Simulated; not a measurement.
The relaxed structure here is a generated cell of Te: the first start was made by placing the elements on the sites of a structure type, and the end was not matched to a known phase here, so it may be hypothetical. Known forms of Te include space group No. 152.

One stationary structure of Te. Method: PBEsol (plane waves to 420 eV, PAW, scalar-relativistic).

```
CELL_PARAMETERS angstrom
     -1.88980     1.88980     1.88980
      1.88980    -1.88980     1.88980
      1.88980     1.88980    -1.88980
ATOMIC_POSITIONS crystal
  Te 0.00000 0.00000 0.00000
```

Task: Determine the symmetry and give the standard cell with its independent sites.

Result: Space group Im-3m (No. 229); a = 3.780 Å, b = 3.780 Å, c = 3.780 Å, α = 90.00°, β = 90.00°, γ = 90.00°

```json
[
 {"atom": "Te", "site": "2a", "symmetry": "m-3m", "x": "0.0000", "y": "0.0000", "z": "0.0000"}
]
```

This is the bcc (W type).

Task: Give the shortest distances between elements (the closest pairs, up to four, under 3.6 Å).

Result: Te–Te 3.27 Å.

```json
{
 "volume_per_atom": "27.00 Å³",
 "band_gap": "zero (metallic)",
 "Density of states at the Fermi level": "about 0.76 states/eV/atom (0.05 eV Fermi–Dirac broadening, 17×17×17 k-mesh)"
}
```

No spin polarisation in the result.

The run could not lower the symmetry of its start; a shaken copy of this end point relaxes with PBEsol to Pm-3m (No. 221), 0.21 eV/atom lower.
